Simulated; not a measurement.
MoSe$_{2}$:
Space group P6₃/mmc (No. 194); a = 3.308 Å, b = 3.308 Å, c = 13.168 Å, α = 90.00°, β = 90.00°, γ = 120.00°

| atom | site | symmetry | x | y | z |
|---|---|---|---|---|---|
| Mo | 2c | -6m2 | 0.3333 | 0.6667 | 0.2500 |
| Se | 4f | 3m. | 0.6667 | 0.3333 | 0.1243 |

Relaxed at zero pressure with the unnamed program at the r²SCAN+D4 level (PAW).

**Question.** The volume is raised by 3 % and shape and atoms relax at that volume. What pressure results, and how do the axes share the change?

**Answer.** -0.6 GPa; a 0.8 %, b 0.8 %, c 1.4 %; the energy rises by 1 meV/atom.

**Question.** The gap sampled on the k-mesh is 1.06 eV before. And after?

**Answer.** 1.11 eV.

**Question.** Give the new structure.

**Answer.** 
Space group P6₃/mmc (No. 194); a = b = 3.335 Å, c = 13.346 Å, α = β = 90.00°, γ = 120.00°

```json
[
 {"atom": "Mo", "site": "2c", "symmetry": "-6m2", "x": "0.3333", "y": "0.6667", "z": "0.2500"},
 {"atom": "Se", "site": "4f", "symmetry": "3m.", "x": "0.6667", "y": "0.3333", "z": "0.1265"}
]
```

The phase is kept; no other phase was compared at this pressure.

Space group P6_3/mmc. The r²SCAN+D4 relaxation kept the symmetry of its start; of distortions, only those at the zone centre were tested. No spin polarisation was allowed. Spin–orbit coupling is left out wherever it is not named.

Potentials: the later of the program's two PAW sets.
